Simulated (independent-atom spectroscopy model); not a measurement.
# Neutron scattering length density of CsO

Material: CsO, density 4.735 g/cm³ (from a cell in the Crystallography Open Database). Calculated from tabulated bound coherent scattering lengths (real part) and cross sections, with absorption scaled as 1/v; nuclear scattering only.

Input settings:

```yaml
task: "neutron"
elements: ["Cs", "O"]
counts: [1, 1]
density: 4.735   # g/cm^3
wavelength: 1.0   # A
hydrogen: "none present"
```

Wavelength 1 Å.

```
Scattering length density                                : 2.15 × 10⁻⁶ Å⁻²
Critical q                                               : 0.0104 Å⁻¹
Absorption coefficient                                   : 0.309 cm⁻¹
Incoherent coefficient                                   : 0.00402 cm⁻¹
N × coherent cross section (no crystal structure)        : 0.152 cm⁻¹
1/e length, absorption and incoherent                    : 32.0 mm
X-ray scattering length density at Cu Kα (rₑNΣf₁, Henke) : 33.7 × 10⁻⁶ Å⁻²
```
